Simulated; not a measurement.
According to PBE (plane waves, PAW), BaMg₂Sb₂ in the trigonal phase (P-3m1; Mg on 2d, Sb on 2d, Ba on 1a) relaxes to a = 4.813 Å, c = 8.190 Å. Mg has 4 nearest neighbours from 2.92 Å (tetrahedral); Ba has 6 nearest neighbours from 3.54 Å (octahedral). Against the elements it lies at -0.79 eV/atom, with no fitted shifts.

It is gapped at this level: 0.90 eV (indirect). The valence maximum lies at Γ and the conduction minimum at M (3 equivalent valleys). Electrons at the band edge weigh 0.13, 0.87, 1.6 mₑ (principal values).

An equation-of-state fit gives a bulk modulus of 36.2 GPa.

The workflow started from an entry of the Crystallography Open Database (COD). Whether it is the stable phase at ambient conditions was not checked. The PBE relaxation kept the symmetry of its start; whether a distortion lowers the energy is not shown. The references are the lowest solids computed at this level, not always the standard phases. Spin–orbit coupling is left out wherever it is not named.

Potentials: the later of the program's two PAW sets.
